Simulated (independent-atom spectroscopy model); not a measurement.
X-ray reflectivity of BN / InSb / Si

Model calculation of the specular X-ray reflectivity by Parratt recursion with Névot-Croce roughness and Henke factors; no beam divergence or background; θ is the grazing angle of incidence, not 2θ. Photon energy 6930.3 eV; layers from the top.

```
layer  density (g/cm³)  thickness (nm)  roughness of its top (nm)
   BN             2.07            5.42                       0.57
 InSb             5.32            18.5                       0.93
   Si             2.33       substrate                       0.89
```

(θ (°), log₁₀ R): (0.100, -0.01), (0.150, -0.02), (0.200, -0.03), (0.250, -0.06), (0.300, -0.13), (0.350, -0.35), (0.400, -1.07), (0.450, -2.24), (0.500, -1.99), (0.550, -2.33), (0.600, -2.66), (0.650, -3.14), (0.700, -4.06), (0.750, -2.86), (0.800, -2.65), (0.850, -2.86), (0.900, -3.42), (0.950, -3.35), (1.000, -3.09), (1.050, -3.19), (1.100, -3.64), (1.150, -4.18), (1.200, -3.90), (1.250, -3.88), (1.300, -4.29), (1.350, -5.64), (1.400, -5.04), (1.450, -4.83), (1.500, -5.44), (1.550, -5.91), (1.600, -4.99), (1.650, -4.90), (1.700, -5.21), (1.750, -5.47), (1.800, -5.16), (1.850, -5.06), (1.900, -5.25), (1.950, -5.60), (2.000, -5.63), (2.050, -5.54), (2.100, -5.67), (2.150, -6.02), (2.200, -6.24), (2.250, -6.15), (2.300, -6.21), (2.350, -6.49), (2.400, -6.69), (2.450, -6.58), (2.500, -6.57), (2.550, -6.74), (2.600, -6.89), (2.650, -6.86), (2.700, -6.86), (2.750, -6.99), (2.800, -7.14), (2.850, -7.21), (2.900, -7.24), (2.950, -7.35), (3.000, -7.50), (3.050, -7.61)

The reflectivity stays below one half from 0.35° on. Away from its ends the grid shows 11 minima deeper than 0.02 in log₁₀ R, and log₁₀ R is -7.6 at 3.05°.
